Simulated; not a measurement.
A run. Input:

Input:
```yaml
crystal:
  lattice:
    - [1.4456739497, 0.834660244, 7.0674957566]
    - [-1.4456739497, 0.834660244, 7.0674957566]
    - [0.0, -1.669320488, 7.0674957566]
  atoms:
    - { symbol: Ag, position: [0.0, 0.0, 0.0] }
    - { symbol: Ag, position: [0.7777124791, 0.7777124791, 0.7777124791] }
    - { symbol: Ag, position: [0.2222875209, 0.2222875209, 0.2222875209] }
kpoints:
  mp_grid: { grid: [16, 16, 16] }
  band_path:
    path:
      - [[0.0, 0.0, 0.0], [0.5, 0.5, 0.5], [0.8240351719, 0.1759648281, 0.5]]  # Γ-T-H_2
      - [[0.5, -0.1759648281, 0.1759648281], [0.5, 0.0, 0.0], [0.0, 0.0, 0.0], [0.3379824141, -0.3379824141, 0.0]]  # H_0-L-Γ-S_0
      - [[0.6620175859, 0.0, 0.3379824141], [0.5, 0.0, 0.5], [0.0, 0.0, 0.0]]  # S_2-F-Γ
    npoints: 16
hamiltonian:
  xc: r2scan
  dispersion: d4
  pseudopotentials: { kind: paw }
scf:
  n_extra_bands: 8
  convergence: { dr2_threshold: 0.0000000001 }
  occupations: { method: gaussian, width: 0.1 }
checkpoint: { write: metal.run }
output:
  forces: true
  stress: true
  eigenvalues: true
  cutoff_correction: 700 eV
  dos:
    e_range: [-15.0, 12.0]
    de: 0.05
    nscf_kmesh: { grid: [25, 25, 25] }
    projected: { site_lists: { cell: [Ag] } }
```

Output (shortened):

```
basis.fft_grid_basis auto: the FFT boxes are laid along the combinations [[1, 0, -1], [0, 1, -1], [0, 0, 1]] of the cell's own vectors, 2.891, 2.891 and 7.262 …
Pseudopotential: Ag, paw, valence charge 19
Functional definition: r2SCAN
Crystal: 3 atoms, lattice volume = 51.168 Å³
Basis set: ecut = 500 eV, 1279 PW (Γ), FFT grids on a1−a3, a2−a3, a3, exchange–correlation on 96×96×216 points (64 copies of the dense FFT grid, shifted against one another)
Bands: 37, of which v1, the nominal top of the filled ones, is band 29 counted from 1 (28 counted from 0)
Symmetry: 12 space group operations
Space group: R-3m (ITA 166), of the structure as read, at distance tolerance 3.7e-5 Å
k-points: 417 of 4096
SCF iter   1: F=—  HF=-22812.424869 eV  |F-HF|=—  |Δ(HF+E_count)|=         —  Δρ=1.12e-2  dr2=5.95e-2  dr2_τ=1.65e-3  ethr=1.77e-3  ⟨swp⟩=5.7  Hψ=55482  notcnv=0  defer=420
preconditioner: auto → Kerker (q_TF=auto, 2.778 Å⁻¹)
SCF iter   2: F=—  HF=-22812.414662 eV  |F-HF|=—  |Δ(HF+E_count)|=   1.02e-2  Δρ=5.62e-3  dr2=1.17e-2  dr2_τ=1.39e-3  ethr=1.04e-4  ⟨swp⟩=1.4  Hψ=21401  notcnv=0  defer=616
SCF iter   3: F=—  HF=-22812.414965 eV  |F-HF|=—  |Δ(HF+E_count)|=   3.03e-4  Δρ=1.89e-3  dr2=1.67e-3  dr2_τ=6.13e-5  ethr=2.06e-5  ⟨swp⟩=1.1  Hψ=15077  notcnv=0  defer=616
SCF iter   4: F=—  HF=-22812.415089 eV  |F-HF|=—  |Δ(HF+E_count)|=   1.24e-4  Δρ=4.65e-4  dr2=6.68e-5  dr2_τ=7.05e-6  ethr=2.92e-6  ⟨swp⟩=2.0  Hψ=20550  notcnv=0  defer=616
SCF iter   5: F=—  HF=-22812.415161 eV  |F-HF|=—  |Δ(HF+E_count)|=   7.20e-5  Δρ=1.00e-4  dr2=7.19e-6  dr2_τ=2.88e-7  ethr=1.17e-7  ⟨swp⟩=2.1  Hψ=22551  notcnv=0  defer=616
SCF iter   6: F=—  HF=-22812.415170 eV  |F-HF|=—  |Δ(HF+E_count)|=   9.95e-6  Δρ=4.25e-5  dr2=1.33e-6  dr2_τ=4.99e-8  ethr=1.26e-8  ⟨swp⟩=2.0  Hψ=21238  notcnv=0  defer=616
SCF iter   7: F=—  HF=-22812.415170 eV  |F-HF|=—  |Δ(HF+E_count)|=   6.94e-7  Δρ=1.73e-5  dr2=1.46e-7  dr2_τ=9.48e-9  ethr=2.33e-9  ⟨swp⟩=2.0  Hψ=21227  notcnv=0  defer=616
SCF iter   8: F=—  HF=-22812.415170 eV  |F-HF|=—  |Δ(HF+E_count)|=   1.94e-7  Δρ=6.54e-6  dr2=3.18e-8  dr2_τ=6.42e-10  ethr=2.55e-10  ⟨swp⟩=2.0  Hψ=21236  notcnv=0  defer=616
SCF iter  11: F=-22812.415170 eV  HF=-22812.415170 eV  |F-HF|=1.09e-11  |Δ(HF+E_count)|=  2.22e-10  Δρ=1.30e-7  dr2=1.58e-11  dr2_τ=2.22e-13  ethr=1.00e-12  ⟨swp⟩=8.6  Hψ=69210  notcnv=0
SCF 1 converged in 11 iterations: F = -22812.415170 eV  dr2 = 1.58e-11
NSCF: frozen V_eff on 115 k-points
NSCF: frozen V_eff on 1469 k-points
SCF converged after 11 iterations
Free energy (F): -22812.415170 eV
Harris-Foulkes:  -22812.415170 eV  (|F-HF|=1.09e-11)
Internal energy: -22812.411579 eV  (E = F + TS)
E sigma→0 (E₀):  -22812.413374 eV
Entropy (-TS):   -0.003591 eV (-1.197 meV/atom)
Estimated correction to a cutoff of 700 eV: -0.004305 eV
Fermi energy:    17.347618 eV
--- Per-component energies (eV) ---
  E_band       = -763.082348
  E_kinetic    = 1584.870857
  E_local      = -6596.936033  (includes V_loc(G=0)·N_el)
  E_nonlocal   = 243.656834
  E_hartree    = 3009.785134
  E_xc         = -535.723578
  E_vxc        = -789.262379  (∫ρ·V_xc dr)
  E_paw        = -11767.069437  (= ΣΔE_a)
  E_vpaw       = -1281.785713  (= ΣTr[D̂ρ^β])
  E_aug_tail   = 0.000191  (compensation charges beyond the density's cutoff)
  E_vtau       = 56.803659  (kinetic-family band-sum trace: ∫τ·v_τ [+ j·A + Jᵃ·Aᵃ] dr)
  E_ewald      = -8748.878088
  E_disp       = -0.589528  (pairwise vdW)
  E_core_change = -1.527932  (= ΣΔE_core)
  E_smearing   = -0.003591  (= −TS)
  E_closure    =  0.000000  (closes the sum)
  Σ components = -22812.415170   (vs F -22812.415170, Δ=0.00e0)
  [band-id]    e_kinetic+e_local+e_nonlocal+2·e_hartree+e_vxc+e_vpaw+e_augmentation_tail+e_vtau = -763.082314   (vs E_band -763.082348, Δ=3.34e-5)
--- Forces (eV/Å), atoms counted from 1 ---
  atom   1  Ag     0.00000000     0.00000000     0.00000000
  atom   2  Ag     0.00000000     0.00000000     0.00000644
  atom   3  Ag     0.00000000     0.00000000    -0.00000644
  max |Σ_I F_I| component: 5.78e-18 eV/Å
--- Stress (GPa, compression-positive) ---
        0.008164       0.000000       0.000000
        0.000000       0.008164       0.000000
        0.000000       0.000000      -0.009022
  P = ⅓ Tr σ = 0.0024 GPa (0.024 kbar)
--- Band table (eV; the first three rows and the last of 417) ---
  k-point 0: bands = ["-77.3284", "-77.3108", "-77.3046", "-39.9860", "-39.9745", "-39.8768", "-39.8768", "-39.8632", "-39.8632", "-39.8512", "-39.8470", "-39.8470", "9.4045", "10.7727", "10.7815", "12.1751", "12.1751", "12.2015", "12.3092", "12.3092", …
  k-point 1: bands = ["-77.3279", "-77.3103", "-77.3042", "-39.9860", "-39.9731", "-39.8811", "-39.8782", "-39.8673", "-39.8646", "-39.8526", "-39.8516", "-39.8480", "9.5183", "10.8462", "10.8631", "12.1335", "12.1507", "12.2256", "12.3439", "12.3654", …
  k-point 2: bands = ["-77.3263", "-77.3091", "-77.3032", "-39.9853", "-39.9700", "-39.8934", "-39.8821", "-39.8786", "-39.8685", "-39.8666", "-39.8547", "-39.8507", "9.8452", "11.0469", "11.0708", "12.0034", "12.0478", "12.2419", "12.3627", "12.3993", …
  k-point 416: bands = ["-77.3274", "-77.3136", "-77.3028", "-40.0230", "-39.8990", "-39.8898", "-39.8790", "-39.8790", "-39.8577", "-39.8577", "-39.8503", "-39.8503", "10.2129", "10.2260", "10.6153", "12.1209", "12.1226", "12.1838", "12.1838", "12.3007", …
```

Cost: around 4 core-minutes (rough) on shared cores.

The workflow started from a Materials Project entry (that database holds measured and hypothetical structures alike); the Crystallography Open Database copy checked does not list it. It is not the phase usual at ambient conditions (space group No. 225). The cell was relaxed with r²SCAN+D4 under the symmetry of its start; whether a distortion lowers the energy is not shown. No spin polarisation was allowed. The pairwise dispersion correction was not fitted to metals. Scalar-relativistic: spin–orbit coupling is off unless named, which matters more the heavier the elements.

Potentials: the later of the program's two PAW sets.

The program is a plane-wave DFT code.
